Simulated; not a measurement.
In the unnamed program at the PBE level (PAW), NiO in the nearly rock salt structure (R-3m) relaxes to a = 2.972 Å, c = 7.231 Å. Ni has 6 nearest neighbours from 2.10 Å (octahedral); O has 6 nearest neighbours from 2.10 Å (octahedral). Its formation energy from the elements is -0.61 eV/atom, with no fitted shifts.

The Kohn–Sham gap is 0.94 eV (indirect). Electrons at the band edge weigh 0.90, 0.97, 0.97 mₑ (principal values). The hole mass is 0.61, 1.0, 8.0 mₑ (principal values). The magnetic state found is antiferromagnetic.

The bulk modulus is 1930 kbar.

The cell lies within 0.08 Å of space group Fm-3m (rock salt), so the lower symmetry may be a remainder of the relaxation or due to the spin order. The cell was relaxed with PBE under the symmetry of its start, as lowered by the spin order. Spin order of the final state: antiferromagnetic, chosen from 5 collinear starts compared on coarse meshes (ties went to the first, and starts can fall back to one state), not a proven ground state. Textbook magnetic order: antiferromagnetic. No Hubbard U is applied. The references are the lowest solids computed at this level, not always the standard phases (solids in place of the gases).

Potentials: the earlier of the program's two PAW sets.
